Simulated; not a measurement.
A distorted cell of CrCuO$_{2}$ (delafossite type, space group R-3m):

```xyz
4
Lattice="1.4821 0.8557 5.6402 -1.4821 0.8557 5.6402 0.0000 -1.7114 5.6402" Properties=species:S:1:pos:R:3 pbc="T T T"
Cu     0.0000     0.0000     0.0000
Cr     0.0000     0.0000     8.4603
O      0.2121     0.2121     1.5295
O      0.0000     0.0000    15.0912
```

Level of theory: PBEsol (plane waves to 420 eV, PAW, scalar-relativistic). k mesh 10×10×10 (Γ-centred), Fermi-Dirac smearing 0.05 eV. Energies are smeared free energies. Compression counts positive. The magnetisation changes by over a third across the map, so nothing is fitted. As the smearing reaches across the gap at some points, energies and forces of such displacements shift with the k mesh and the smearing. CrCuO2 is run spin-polarised and with no Hubbard U. CrCuO2 was relaxed with its symmetry unable to fall. Relaxed CrCuO2 ends ferromagnetic. The PAW data are the program's earlier set. The magnetic order is the one the run started from; other orders were not tried.

Q: What forces act on the atoms (eV/Å, Cartesian)?

A: 
```tsv
atom	Fx	Fy	Fz
Cu1	-0.617	-0.565	-7.267
Cr2	0.241	0.532	-1.385
O3	0.423	0.065	9.543
O4	-0.047	-0.031	-0.890
```

Q: Give the stress tensor in GPa and the pressure.

A: 
```
   -3.6      0.5      7.9
    0.5     -2.6      9.3
    7.9      9.3     33.5
```
The pressure, a third of the trace, is 9.1 GPa.

Q: In it atom 3 sits (0.212, 0.212, -0.300) Å away from its relaxed site. What is its energy relative to the relaxed cell?

A: 1411 meV/cell.

(For displaced atoms, the force is minus the slope of the energy, and its curvature is a force constant, which sets phonon frequencies.)
